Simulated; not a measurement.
An input:

Input:
```yaml
crystal:
  lattice:
    - [4.0130964927, 0.0, 0.0]
    - [-2.0065482464, 3.4754435105, 0.0]
    - [0.0, 0.0, 6.8098100869]
  atoms:
    - { symbol: Ca, position: [0.0, 0.0, 0.0] }
    - { symbol: Zn, position: [0.3333333333, 0.6666666667, 0.6332014287] }
    - { symbol: Zn, position: [0.6666666667, 0.3333333333, 0.3667985713] }
    - { symbol: P, position: [0.6666666667, 0.3333333333, 0.7366547668] }
    - { symbol: P, position: [0.3333333333, 0.6666666667, 0.2633452332] }
kpoints:
  mp_grid: { grid: [8, 8, 4] }
hamiltonian:
  xc: r2scan
  pseudopotentials: { kind: paw }
scf:
  occupations: { method: gaussian, width: 0.01 }
relax:
  f_tol: 0.01
  max_steps: 60
  cell: { stress_tol: 0.015 }
output: { eigenvalues: true }
```

Question: How many symmetry operations and irreducible k-points will the run report?

Answer: 12 operations, 35 of 256 k-points.

Question: With a cutoff of 500 eV, how many plane waves at Γ?

Answer: 2431.

It took very roughly 60 core-seconds on shared server cores.

Space group P-3m1. The first step of the workflow began from a Materials Project structure, measured or hypothetical; the Crystallography Open Database files this formula in space group No. 164, but the cells were not matched. Whether it is the stable phase at ambient conditions was not checked. The cell was relaxed with r²SCAN under the symmetry of its start; its stability against distortions is not shown here.

Potentials: the later of the program's two PAW sets.

The program is a plane-wave DFT code.
